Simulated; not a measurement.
# LuSe2 (CdCl2-type structure)

The computed numbers are results of PBE, scalar-relativistic (no spin polarisation) in a plane-wave PAW code at 420 eV, Γ-centred 10×10×10 mesh, 0.05 eV Gaussian smearing; PAW files: the program's generated set soft_2.

```
Lu Se
1.0
     2.04541    1.18092    5.88846
    -2.04541    1.18092    5.88846
     0.00000   -2.36183    5.88846
Lu Se
1 2
Cartesian
  0.0000 0.0000 0.0000
  0.0000 0.0000 4.4053
  0.0000 0.0000 13.2601
```

The cell came from substitution into a structure type; no database entry of this phase was matched, which doesn't show that none exists.

The run above is the reference. The same cell was run again with other input settings; several of them aren't fit for production, so the rows show the settings' effect and aren't properties of the material.

```tsv
keys changed	outcome	ΔE (meV/atom)	P (GPa)	gap on the mesh (eV)	cell moment (μB)	largest force component (eV/Å)	SCF iterations	rough core-seconds	new warnings
none (reference)	converged	0.0	0.0	metal	–	0.001	–	–	–
kpoints.mp_grid.grid: [10, 10, 10] → [5, 5, 5]	converged	-1.1	0.0	metal	–	0.054	7	2.8	–
scf.convergence.dr2_threshold: 0.0001; kpoints.mp_grid.grid: [10, 10, 10] → [3, 3, 3]	converged	28.2	0.2	metal	–	0.030	6	1.8	force scf threshold loose; stress scf threshold loose
crystal.symmetry: {"detect": false}; scf.occupations.width: 0.05 → 0.3; hamiltonian.dispersion: "d3bjatm"	converged	–	-1.6	metal	–	0.035	7	110	–
kpoints.mp_grid.grid: [10, 10, 10] → [3, 3, 3]; basis.xc_grid: 2	converged	28.2	0.2	metal	–	0.030	7	1.5	–
scf.convergence.dr2_threshold: 1e-08	converged	0.0	0.0	metal	–	0.001	8	17	stress scf threshold loose
scf.initial_density.chi_scale: 0.3; scf.lower_state_search: "standard"	converged	0.0	0.0	metal	–	0.001	15	40	–
```

These changes also left energy (to 0.1 meV/atom), pressure, gap, moment and forces as in the reference: scf.initial_density.chi_scale: 0.1; basis.xc_grid: 2.

ΔE is the energy with the smearing extrapolated to zero. It is left out where the change alters the Hamiltonian or the spin treatment. The varied runs start from atomic densities (corrected by the program's trained start where that serves), with the default search for lower states unless a row changes it.

What happens with these changes: kpoints.mp_grid.shift: [0.5, 0.5, 0.5]; accuracy: "low"?

outcome converged, ΔE (meV/atom) -0.1, P (GPa) 0.0, gap on the mesh (eV) metal, largest force component (eV/Å) 0.002, SCF iterations 6, rough core-seconds 20.

What happens with these changes: scf.occupations.width: 0.05 → null; scf.occupations.method: "gaussian" → "tetrahedron"; scf.mixing.algorithm: "broyden"; scf.mixing.beta: 0.2?

outcome converged, ΔE (meV/atom) 0.0, P (GPa) 0.0, gap on the mesh (eV) metal, largest force component (eV/Å) 0.009, SCF iterations 12, rough core-seconds 30, new warnings band table not solved further; tetrahedron derivatives may miss energy slope.

The pair part of a dispersion correction pulls inward (a three-body part mostly pushes out), and in metals and ionic crystals with large ions it often overbinds.

Of the reference: Spin–orbit coupling, which matters for such heavy elements, is left out. The cell is a metal with an odd number of electrons, and spin polarisation wasn't tried. The structure is layered, and this functional has no dispersion term, so the layers' spacing is poorly fixed, often too long, and so is what hangs on it.

Hardware used for the timed runs behind this: 2 threads of Arm Neoverse V2. The hosts were shared, and the program was a development build.
